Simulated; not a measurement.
**SnC2: a first pass over candidate cells**

Method: DFT PBE, scalar-relativistic, plane waves, PAW. Each cell gets a short relaxation within its symmetry: 420 eV, a coarse mesh through Γ, smearing of 0.2 eV, at most 16 steps to 0.08 eV/Å and 0.8 GPa. No spin polarisation. Energies are free energies per atom, good to about 0.1 eV/atom between metallic cells, end volumes are rough, and groups of ends are read at 0.1 Å.

The candidates are structure types from databases with the species swapped, cells proposed by chemical analogy and random cells on Wyckoff sites, with guessed sizes.

| # | made from | sites | V start (Å³/atom) |
| --- | --- | --- | --- |
| 1 | proposed by analogy (C2/c) | Sn 4e; C 8f | 16.3 |
| 2 | random sites (P-1) | Sn 1e; C 1f, 1d | 18.7 |
| 3 | random sites (P6/mmm) | Sn 1a; C 2e | 21.2 |
| 4 | random sites (I4/mmm) | Sn 4e; C 4c, 2b, 2a | 21.8 |
| 5 | ReW2 cell (Fmmm) | Sn 4a; C 8i | 16.6 |
| 6 | ScAu2 cell (I4/mmm) | Sn 2a; C 4e | 16.8 |
| 7 | random sites (P2/m) | Sn 1g, 1d; C 2l, 2i | 20.3 |
| 8 | proposed by analogy (Pa-3) | Sn 4a; C 8c | 16.9 |
| 9 | random sites (R-3m) | Sn 3b; C 6c | 21.1 |
| 10 | random sites (P6/mmm) | Sn 1b; C 2d | 17.3 |
| 11 | P2Ru cell (Pnnm) | Sn 2a; C 4g | 14.5 |
| 12 | proposed by analogy (P4_2/mnm) | Sn 2a; C 4f | 16.9 |
| 13 | CdAs2 cell (I4_122) | Sn 4a; C 8f | 19.0 |
| 14 | random sites (P6_3/mmc) | Sn 2a; C 4f | 18.9 |
| 15 | random sites (P6/mmm) | Sn 2d; C 1a, 3g | 21.6 |
| 16 | MgBr2 cell (P-3m1) | Sn 1a; C 2d | 17.2 |
| 17 | random sites (P4/mmm) | Sn 1d; C 2f | 20.8 |
| 18 | proposed by analogy (I4/mmm) | Sn 2a; C 4e | 16.9 |
| 19 | Ti2N cell (P4_2/mnm) | Sn 2a; C 4f | 17.1 |
| 20 | proposed by analogy (P-3m1) | Sn 1b, 2d; C 6g | 17.5 |
| 21 | MoS2 cell (R-3m) | Sn 3a; C 6c | 14.6 |
| 22 | NaAg2 cell (Fd-3m) | Sn 8b; C 16c | 18.1 |
| 23 | Bi2Pt cell (C2/m) | Sn 2a; C 4i | 19.1 |
| 24 | random sites (Cmm2) | Sn 2a; C 2b, 2a | 19.7 |
| 25 | MoSe2 cell (P6_3/mmc) | Sn 2b; C 4f | 16.0 |
| 26 | random sites (P6/mmm) | Sn 1a; C 2c | 17.9 |
| 27 | random sites (P6/mmm) | Sn 2e; C 3f, 1b | 17.8 |
| 28 | random sites (P4mm) | Sn 1b, 1b; C 4f | 21.7 |
| 29 | random sites (P3m1) | Sn 1a; C 1a, 1c | 17.9 |
| 30 | EuHg2 cell (P6/mmm) | Sn 1a; C 2d | 17.2 |
| 31 | PbI2 cell (R-3m) | Sn 3a, 3b; C 6c, 6c | 18.4 |

**Question.** Rank the ends, and say which starts fall together.

**Answer.** The lowest end has space group P-3m1 (No. 164) and 18.2 Å³/atom; only candidate 20 reaches it. The lowest start before relaxing, candidate 20, is that one.

```
 #  E start (eV/atom)  E end (eV/atom)  end group  V end (Å³/atom)       finished  same end as
20               0.02             0.00      P-3m1             18.2            yes            -
 9               1.57             0.85       R-3m             13.6            yes            -
 1               1.22             0.86       R-3m             13.7  stopped early            9
23               2.94             0.86       R-3m             13.7  stopped early            9
11               2.40             0.89       Pnnm             13.5            yes            -
 2               3.17             0.91        P-1             15.3  stopped early            -
 5               3.70             0.92       Fmmm             14.7  stopped early            -
 8               1.09             0.98       Pa-3             13.6            yes            -
13               2.37             1.00     I4_122             13.1            yes            -
16               2.82             1.04     P6/mmm             11.2  stopped early            -
18               1.27             1.22     I4/mmm             18.2            yes            -
 6               3.10             1.22     I4/mmm             18.1            yes           18
30               3.06             1.26     P6/mmm             10.4  stopped early            -
28               3.75             1.27     P4/mmm             31.9            yes            -
12               1.36             1.29   P4_2/mnm             19.0            yes            -
31               2.91             1.34       R-3m             11.5  stopped early            -
 3               3.75             1.43     P6/mmm             17.5            yes            -
 7               1.75             1.45       P2/m             18.4            yes            -
25               3.20             1.91   P6_3/mmc             25.1  stopped early            -
27               4.03             2.03     P6/mmm             14.6  stopped early            -
29               4.55             2.16       P3m1             15.3  stopped early            -
 4               3.98             2.20     P4/mmm             11.8  stopped early            -
21               3.23             2.38       R-3m             13.6  stopped early            -
17               3.18             2.43     P4/mmm             12.9            yes            -
19               2.67             2.58   P4_2/mnm             15.6            yes            -
24               4.35             2.76     P4/mmm             15.6            yes            -
14               2.88             2.88   P6_3/mmc             19.2            yes            -
10               4.42             2.96     P6/mmm             22.3            yes            -
26               6.19             2.96     P6/mmm             25.2            yes           10
22               3.33             2.98      Fd-3m             13.0            yes            -
15               7.32             3.46     P6/mmm             20.7  stopped early            -
```

Energies count from the lowest end; groups are read at 0.1 Å. Cells stopped early, at the step cap or the time limit, are upper bounds. Ends are matched loosely, so a merged end can be a slightly distorted copy, and ends listed apart can be strained forms of one structure.

No dispersion correction is applied, so the spacing and binding between layers, chains or molecules are poorly described (P-3m1), and this can change margins and order among such cells. The runs shown took about 30 CPU minutes on Intel(R) Xeon(R) Processor @ 2.50GHz (Skylake/Cascade Lake), a shared host. Some types were kept out of the candidates beforehand, so the set may lack a known form.
